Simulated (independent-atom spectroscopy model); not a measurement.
# X-ray reflectivity of Pt / GaAs

Calculated: specular X-ray reflectivity by Parratt recursion with Névot-Croce roughness and Henke factors; no beam divergence or background; θ is the grazing angle of incidence, not 2θ. Photon energy 10000 eV; layers from the top.

```csv
layer,density (g/cm³),thickness (nm),roughness of its top (nm)
Pt,18.98,38.4,0.7
GaAs,5.32,substrate,0.37
```

(θ (°), log₁₀ R): (0.070, -0.01), (0.090, -0.01), (0.110, -0.02), (0.130, -0.02), (0.150, -0.02), (0.170, -0.03), (0.190, -0.03), (0.210, -0.04), (0.230, -0.04), (0.250, -0.05), (0.270, -0.05), (0.290, -0.06), (0.310, -0.07), (0.330, -0.08), (0.350, -0.09), (0.370, -0.10), (0.390, -0.13), (0.410, -0.17), (0.430, -0.27), (0.450, -0.50), (0.470, -0.78), (0.490, -0.85), (0.510, -1.15), (0.530, -1.21), (0.550, -1.21), (0.570, -1.69), (0.590, -1.49), (0.610, -1.48), (0.630, -2.00), (0.650, -1.90), (0.670, -1.68), (0.690, -2.01), (0.710, -2.52), (0.730, -2.01), (0.750, -1.98), (0.770, -2.52), (0.790, -2.73), (0.810, -2.21), (0.830, -2.27), (0.850, -2.93)

The reflectivity stays below one half from 0.45° on. Away from its ends the grid shows 4 minima deeper than 0.02 in log₁₀ R, and log₁₀ R is -2.9 at 0.85°.
